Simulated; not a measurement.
In DFT-r²SCAN+D4 with PAW potentials, Bi in the monoclinic phase (C2/m; Bi on 4i) relaxes to a = 6.649 Å, b = 6.400 Å, c = 3.291 Å, β = 97.9°.

Electronic character: metallic (no gap).

The first step of the workflow began from a Materials Project structure, measured or hypothetical; the Crystallography Open Database copy checked does not list it. It is not the phase usual at ambient conditions (space group No. 166). The r²SCAN+D4 relaxation kept the symmetry of its start; whether a distortion lowers the energy is not shown. The pairwise dispersion correction was not fitted to metals. Axis ratios of metals converge slowly with the k-mesh, so a and c are less sure than the volume. Scalar-relativistic: spin–orbit coupling is off unless named, which matters more the heavier the elements.

Potentials: the later of the program's two PAW sets.
